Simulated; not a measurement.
La:
Space group P6₃/mmc (No. 194); a = 3.5741 Å, b = 3.5741 Å, c = 5.9050 Å, α = 90.00°, β = 90.00°, γ = 120.00°

```csv
atom,site,symmetry,x,y,z
La,2c,-6m2,0.3333,0.6667,0.2500
```

Relaxed with LDA.

Question: Decompose the optical modes at the zone centre into irreducible representations, and say which are infrared and Raman allowed.

Answer: Point group 6/mmm: Γ_opt = B1g + E2g. Infrared: none. Raman: E2g.

Question: Assign frequencies (DFPT, DFT-LDA with PAW potentials).

Answer: E2g 37, B1g 87 cm⁻¹.

Subscripts of B labels follow the axes of the standard setting.

Space group P6_3/mmc (hcp (Mg type)). The workflow started from an entry of the Crystallography Open Database (COD). Its sites differ from those of the usual phase in this space group: another stacking or structure type. Symmetry was held in the LDA relaxation; its stability against distortions is not shown here. As this level gives no gap, phonon frequencies hold no LO–TO term and depend on the k-mesh and smearing (Fermi–Dirac, 0.1 eV here). Axis ratios of metals converge slowly with the k-mesh, so a and c are less sure than the volume. Spin–orbit coupling is left out wherever it is not named.

Potentials: the earlier of the program's two PAW sets. The files were generated under PBE; for other functionals the program regenerates the frozen cores, and for LDA and PBEsol the local potential too.
